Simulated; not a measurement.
## Trial structure types under relaxation

These are results of DFT PBE, scalar-relativistic, plane waves, PAW, not measurements. Settings: cutoff 420 eV, Γ-centred meshes no coarser than 0.19 Å⁻¹ for metals and 0.3 Å⁻¹ for insulators (2π included), Gaussian smearing.

Each formula is placed on the named type at a guessed volume, then cell and atoms relax at zero pressure without lowering the symmetry. Keeping the type says nothing about stability against other structures or lower symmetry. Neighbours of unlike kind are counted within 25 % of the shortest distance of their pair. The atoms listed around a site end at a clear gap in distance instead, so their number can differ.

Spin–orbit coupling is left out.

Task: NiP on the CuAu (L1_0) type (P4/mmm, No. 123), with Ni for Cu, P for Au: does the type hold?

Result: Yes: a = 2.770 Å, c = 3.110 Å. Ni is coordinated by 8 P at 2.50 Å, 4 Ni at 2.77 Å and 2 Ni at 3.11 Å; P has 8 Ni at 2.50 Å, 4 P at 2.77 Å and 2 P at 3.11 Å.

Task: Does YBe3 keep the Na3As type (P6_3/mmc, No. 194), with Y for As, Be for Na?

Result: Yes: a = 4.494 Å, c = 7.553 Å. Y is coordinated by 3 Be at 2.59 Å and 8 Be at 2.75–2.79 Å; Be on Wyckoff site b (2 atoms of the primitive cell) is coordinated by 3 Y at 2.59 Å and 6 Be at 2.79 Å; Be on Wyckoff site f (4 atoms of the primitive cell) is coordinated by 1 Be at 2.05 Å.

Task: ZrTl2 on the MoSi2 (C11b) type (I4/mmm, No. 139), with Zr for Mo, Tl for Si: does the type hold?

Result: No. It keeps the space group, but the neighbours change from Zr 10 Tl; Tl 5 Zr to Zr 8 Tl; Tl 4 Zr, with a = 3.360 Å, c = 13.429 Å. Zr has 8 Tl at 3.17 Å and 4 Zr at 3.36 Å; Tl has 4 Zr at 3.17 Å and 8 Tl at 3.36–3.46 Å.

Task: Does RuS3 keep the Na3As type (P6_3/mmc, No. 194), with Ru for As, S for Na?

Result: Yes: a = 4.437 Å, c = 7.382 Å. Ru is coordinated by 2 S at 2.35 Å, 3 S at 2.56 Å and 6 S at 2.89 Å; S on Wyckoff site b (2 atoms of the primitive cell) is coordinated by 3 Ru at 2.56 Å and 6 S at 2.89 Å; S on Wyckoff site f (4 atoms of the primitive cell) is coordinated by 1 Ru at 2.35 Å, 7 S at 2.68–2.89 Å and 3 Ru at 2.89 Å.

Timing: 4 timed runs behind this (PBE cell relaxation; inputs of 2 to 8 atoms) took 58 s to 1.9 min of wall time each, on one thread of various Arm Neoverse and Intel Xeon processors (where recorded). Launch command of the longest: `dft run input.yaml --threads 1 --pin off --max-ram 2560MiB --backend cpu --events-out ev --progress --plain --runs-dir out`. Some hosts were shared, and the program was a development build.
